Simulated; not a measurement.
SiO$_{2}$:
Space group Imma (No. 74); a = 5.265 Å, b = 9.581 Å, c = 8.920 Å, α = β = γ = 90.00°

| atom | site | symmetry | x | y | z |
|---|---|---|---|---|---|
| Si | 8h | m.. | 0.0000 | 0.5845 | 0.1553 |
| O | 4e | mm2 | 0.0000 | 0.7500 | 0.1189 |
| O | 8g | .2. | 0.2500 | 0.5418 | 0.2500 |
| O | 4a | 2/m.. | 0.0000 | 0.0000 | 0.0000 |
(The calculation used a cell of 12 atoms; values per cell refer to that cell.)

Relaxed at zero pressure with PBEsol (plane waves, PAW).

Question: The volume is raised by 6 % and shape and atoms relax at that volume. What pressure results, and how do the axes share the change?

Answer: -4.4 GPa; a 1.6 %, b 5.9 %, c -1.5 %; the energy rises by 13 meV/atom.

Question: The gap sampled on the k-mesh is 5.50 eV before. And after?

Answer: 5.38 eV.

Question: Give the new structure.

Answer: 
Space group Imma (No. 74); a = 5.3473 Å, b = 10.1475 Å, c = 8.7896 Å, α = β = γ = 90.00°

```json
[
 {"atom": "Si", "site": "8h", "symmetry": "m..", "x": "0.0000", "y": "0.5951", "z": "0.1494"},
 {"atom": "O", "site": "4e", "symmetry": "mm2", "x": "0.0000", "y": "0.7500", "z": "0.0975"},
 {"atom": "O", "site": "8g", "symmetry": ".2.", "x": "0.2500", "y": "0.5649", "z": "0.2500"},
 {"atom": "O", "site": "4a", "symmetry": "2/m..", "x": "0.0000", "y": "0.0000", "z": "0.0000"}
]
```

The phase is kept; no other phase was compared at this pressure.

The first step of the workflow began from a Materials Project structure, measured or hypothetical; the Crystallography Open Database copy checked does not list it. It is not the phase usual at ambient conditions (α-quartz, space group No. 152 or 154). Symmetry was held in the PBEsol relaxation. At this level the phase is mechanically unstable.

Potentials: the earlier of the program's two PAW sets. The files were generated under PBE; for other functionals the program regenerates the frozen cores, and for LDA and PBEsol the local potential too.
